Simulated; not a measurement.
BaGaSiH in space group P3m1 (No. 156; Ba on 1a, Ga on 1c, Si on 1b, H on 1c), plane-wave PAW LDA, all energies at zero smearing, with the estimated change up to a 700 eV cutoff added, with one set of potentials and settings (totals compare only within such a set). Cell of 4 atoms (1 Ba, 1 Ga, 1 Si, 1 H): -10112.845 eV.

```json
[
 {"element": "Ba", "reference phase": "Im-3m, 1 atoms in the cell", "E (eV/atom)": "-5779.5825"},
 {"element": "Ga", "reference phase": "Cmce, 4 atoms in the cell", "E (eV/atom)": "-3706.9815"},
 {"element": "Si", "reference phase": "Fd-3m, 2 atoms in the cell", "E (eV/atom)": "-608.6481"},
 {"element": "H", "reference phase": "Cmce, 4 atoms in the cell", "E (eV/atom)": "-15.5386"}
]
```

Formation energy per atom, worked out: (-10112.845 − 1×(-5779.5825) − 1×(-3706.9815) − 1×(-608.6481) − 1×(-15.5386))/4 = -0.524 eV/atom (-51 kJ per mol of atoms), at 0 K, without zero-point energy or fitted corrections.

The first step of the workflow began from a Materials Project structure, measured or hypothetical; the Crystallography Open Database files this formula in space group No. 156, but the cells were not matched. Its standing as an ambient phase is unchecked. Symmetry was held in the LDA relaxation; phonons on a q-mesh show no instability. The references are the lowest solids computed at this level, not always the standard phases (solids in place of the gases). Spin–orbit coupling is left out wherever it is not named.

Potentials: the later of the program's two PAW sets.
